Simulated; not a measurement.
CrO$_{2}$:
```xyz
6
Lattice="4.4443 0.0000 0.0000 0.0000 4.4443 0.0000 0.0000 0.0000 2.9215" Properties=species:S:1:pos:R:3 pbc="T T T"
Cr     0.0000     0.0000     1.4608
Cr     2.2222     2.2222     0.0000
O      0.8727     0.8727     0.0000
O      3.5717     3.5717     0.0000
O      1.3495     3.0948     1.4608
O      3.0948     1.3495     1.4608
```
The run started spin-polarised and ended ferromagnetic.

Relaxed with PBE. Special points in fractions of this cell's reciprocal vectors: Γ (0.000, 0.000, 0.000); X (0.000, 0.500, 0.000); M (0.500, 0.500, 0.000); Z (0.000, 0.000, 0.500); R (0.000, 0.500, 0.500); A (0.500, 0.500, 0.500).

Question: List the band energies nearest the Fermi level at these points for PBE (plane waves, PAW).

Answer: In eV from the Fermi level; about four levels below and three above (degenerate sets whole), none deeper than 8.9 eV; points with the same levels are listed once.

```
k                      below                above
---  -----------------------  -------------------
Γ ↑  -1.12 -1.12 -1.10 -0.56  1.10 1.19 3.80 3.80
X ↑  -0.77 -0.77 -0.34 -0.34  0.36 0.36 3.27 3.27
M ↑  -1.46 -1.46 -1.10 -1.10  0.89 0.89 2.69 2.69
Z ↑  -0.69 -0.69 -0.02 -0.02  0.76 0.76 2.43 2.43
R ↑  -1.42 -1.42 -0.69 -0.69  0.93 0.93 1.66 1.66
A ↑  -0.69 -0.69 -0.25 -0.25  0.09 0.09 2.96 2.96
Γ ↓  -1.72 -1.37 -1.37 -0.95  0.98 0.99 1.24 1.24
X ↓  -2.84 -2.84 -1.74 -1.74  1.65 1.65 1.81 1.81
M ↓  -2.52 -2.52 -2.17 -2.17  1.01 1.01 1.26 1.26
Z ↓  -3.53 -3.53 -2.59 -2.59  1.65 1.65 2.14 2.14
R ↓  -3.12 -3.12 -2.06 -2.06  0.71 0.71 2.18 2.18
A ↓  -2.36 -2.36 -1.67 -1.67  1.31 1.31 2.01 2.01
```

Space group P4_2/mnm (rutile). The PBE relaxation kept the symmetry of its start. Magnetic state: ferromagnetic, chosen from 2 collinear starts compared on coarse meshes (ties went to the first, and starts can fall back to one state), not a proven ground state. Textbook magnetic order: ferromagnetic. No Hubbard U is applied. The compound may be a true metal, but semilocal functionals without U, or a wrong spin order, can also close a gap.

Potentials: the later of the program's two PAW sets.
